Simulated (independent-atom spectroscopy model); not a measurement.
X-ray reflectivity of MoSe₂ / NiO / GaP / GaN

Simulated: specular X-ray reflectivity by Parratt recursion with Névot-Croce roughness and Henke factors; no beam divergence or background; θ is the grazing angle of incidence, not 2θ. Photon energy 8047.8 eV; layers from the top.

```csv
layer,density (g/cm³),thickness (nm),roughness of its top (nm)
MoSe₂,6.1,7.35,0.41
NiO,5.81,17.8,0.9
GaP,3.74,41.8,0.96
GaN,6.15,substrate,0.71
```

(θ (°), log₁₀ R): (0.060, -0.01), (0.070, -0.01), (0.080, -0.01), (0.090, -0.01), (0.100, -0.01), (0.110, -0.01), (0.120, -0.02), (0.130, -0.02), (0.140, -0.02), (0.150, -0.02), (0.160, -0.02), (0.170, -0.02), (0.180, -0.03), (0.190, -0.03), (0.200, -0.03), (0.210, -0.03), (0.220, -0.03), (0.230, -0.04), (0.240, -0.04), (0.250, -0.04), (0.260, -0.05), (0.270, -0.05), (0.280, -0.06), (0.290, -0.07), (0.300, -0.09), (0.310, -0.11), (0.320, -0.11), (0.330, -0.16), (0.340, -0.55), (0.350, -0.44), (0.360, -0.65), (0.370, -1.70), (0.380, -1.18), (0.390, -0.81), (0.400, -0.87), (0.410, -1.15), (0.420, -1.22), (0.430, -1.04), (0.440, -1.03), (0.450, -1.23), (0.460, -1.76), (0.470, -2.26), (0.480, -1.75), (0.490, -1.57), (0.500, -1.69), (0.510, -1.96), (0.520, -1.92), (0.530, -1.62), (0.540, -1.48), (0.550, -1.51), (0.560, -1.71), (0.570, -2.04), (0.580, -2.23), (0.590, -2.08), (0.600, -2.00), (0.610, -2.12), (0.620, -2.50), (0.630, -2.96), (0.640, -2.50), (0.650, -2.16)

The reflectivity stays below one half from 0.34° on. Away from its ends the grid shows 7 minima deeper than 0.02 in log₁₀ R, and log₁₀ R is -2.2 at 0.65°.
